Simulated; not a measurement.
AgRhO2:
```cif
data_Ag3O6Rh3
_chemical_formula_sum 'Ag3 Rh3 O6'
_space_group_name_H-M_alt 'R-3m :H'
_space_group_IT_number 166
_space_group_name_Hall '-R 3 2"'
_cell_length_a 3.05349
_cell_length_b 3.05349
_cell_length_c 18.57548
_cell_angle_alpha 90.000
_cell_angle_beta 90.000
_cell_angle_gamma 120.000
loop_
_atom_site_label
_atom_site_type_symbol
_atom_site_symmetry_multiplicity
_atom_site_Wyckoff_symbol
_atom_site_fract_x
_atom_site_fract_y
_atom_site_fract_z
_atom_site_occupancy
Ag1 Ag 3 a 0.00000 0.00000 0.00000 1
Rh1 Rh 3 b 0.00000 0.00000 0.50000 1
O1 O 6 c 0.00000 0.00000 0.11277 1
```
(The calculation used a cell of 4 atoms; values per cell refer to that cell.)

Relaxed at zero pressure with the unnamed program at the PBEsol level (PAW).

Problem. The volume is lowered by 9 % and shape and atoms relax at that volume. What pressure results, and how do the axes share the change?

Solution. 18.7 GPa; a -4.1 %, b -4.1 %, c -1.0 %; the energy rises by 61 meV/atom.

Problem. Give the new structure.

Solution. 
Space group R-3m, hexagonal axes (No. 166); a = b = 2.928 Å, c = 18.387 Å, α = β = 90.00°, γ = 120.00°

```json
[
 {"atom": "Ag", "site": "3a", "symmetry": "-3m", "x": "0.0000", "y": "0.0000", "z": "0.0000"},
 {"atom": "Rh", "site": "3b", "symmetry": "-3m", "x": "0.0000", "y": "0.0000", "z": "0.5000"},
 {"atom": "O", "site": "6c", "symmetry": "3m", "x": "0.0000", "y": "0.0000", "z": "0.1102"}
]
```

The phase is kept; no other phase was compared at this pressure.

The workflow started from a Materials Project entry (that database holds measured and hypothetical structures alike); the Crystallography Open Database copy checked does not list it. Whether it is the stable phase at ambient conditions was not checked. The PBEsol relaxation kept the symmetry of its start; whether a distortion lowers the energy is not shown. No spin polarisation was allowed.

Potentials: the later of the program's two PAW sets.
